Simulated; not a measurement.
An input:

Input:
```yaml
crystal:
  lattice:
    - [4.6976401153, 0.0, 0.0]
    - [0.0, 4.6976401153, 0.0]
    - [0.0, 0.0, 3.0929217046]
  atoms:
    - { symbol: Mg, position: [0.5, 0.5, 0.5] }
    - { symbol: Mg, position: [0.0, 0.0, 0.0] }
    - { symbol: F, position: [0.6964264076, 0.6964264076, 0.0] }
    - { symbol: F, position: [0.3035735924, 0.3035735924, 0.0] }
    - { symbol: F, position: [0.8035735924, 0.1964264076, 0.5] }
    - { symbol: F, position: [0.1964264076, 0.8035735924, 0.5] }
kpoints:
  mp_grid: { grid: [6, 6, 9] }
  band_path:
    path:
      - [[0.0, 0.0, 0.0], [0.0, 0.5, 0.0], [0.5, 0.5, 0.0], [0.0, 0.0, 0.0], [0.0, 0.0, 0.5], [0.0, 0.5, 0.5], [0.5, 0.5, 0.5], [0.0, 0.0, 0.5]]  # Γ-X-M-Γ-Z-R-A-Z
      - [[0.0, 0.5, 0.0], [0.0, 0.5, 0.5]]  # X-R
      - [[0.5, 0.5, 0.0], [0.5, 0.5, 0.5]]  # M-A
      - [VBM, CBM]
    npoints: 12
basis: { xc_grid: 2 }
hamiltonian:
  xc: pbe
  pseudopotentials: { kind: paw }
scf:
  n_extra_bands: 12
  convergence: { dr2_threshold: 0.0000000001 }
  occupations: { method: fixed }
checkpoint: { write: static.run }
output:
  forces: true
  stress: true
  eigenvalues: true
  cutoff_correction: 700 eV
  dos:
    e_range: [-15.0, 12.0]
    de: 0.05
    nscf_kmesh: { grid: [9, 9, 14] }
    projected: { site_lists: { cell: [F, Mg] } }
```

How many symmetry operations and irreducible k-points will the run report?

16 operations, 50 of 324 k-points.

With a cutoff of 420 eV, how many plane waves at Γ?

1315.

It took roughly 30 core-seconds on shared server cores.

Space group P4_2/mnm (rutile). Symmetry was held in the PBE relaxation.

Potentials: the later of the program's two PAW sets.

The program is a plane-wave DFT code.
